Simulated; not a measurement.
Se:
```
Se
1.0
    0.00000     3.11060     3.11060
    3.11060     0.00000     3.11060
    3.11060     3.11060     0.00000
Se
2
Direct
  0.00000   0.00000   0.00000
  0.25000   0.25000   0.25000
```

Relaxed with PBEsol. Special points in fractions of this cell's reciprocal vectors: Γ (0.000, 0.000, 0.000); X (0.500, 0.000, 0.500); U (0.625, 0.250, 0.625); K (0.375, 0.375, 0.750); L (0.500, 0.500, 0.500); W (0.500, 0.250, 0.750).

Problem. List the band energies nearest the Fermi level at these points for plane-wave PAW PBEsol with spin–orbit coupling.

Solution. In eV from the Fermi level; about four levels below and three above (degenerate sets whole), none deeper than 8.9 eV; points with the same levels are listed once.

```
k                    below                          above
-  -----------------------  -----------------------------
Γ  -0.71 -0.71 -0.71 -0.71  4.17 4.17 7.58 7.58 7.58 7.58
X  -2.05 -2.05 -2.05 -2.05            2.31 2.31 2.31 2.31
U  -2.22 -2.22 -0.67 -0.67            1.66 1.66 1.74 1.74
L  -4.28 -4.28 -4.20 -4.20            0.14 0.14 0.41 0.41
W  -1.31 -1.31 -1.04 -1.04            1.44 1.44 1.54 1.54
```

Space group Fd-3m (diamond). The start of the workflow was typed in or built on a structure type; neither database checked (COD, Materials Project) lists it. It is not the phase usual at ambient conditions (space group No. 152). The PBEsol relaxation kept the symmetry of its start. At this level the phase is dynamically unstable (imaginary phonons). The volume moved by 22 % from the start of the relaxation.

Potentials: the earlier of the program's two PAW sets. The files were generated under PBE; for other functionals the program regenerates the frozen cores, and for LDA and PBEsol the local potential too.
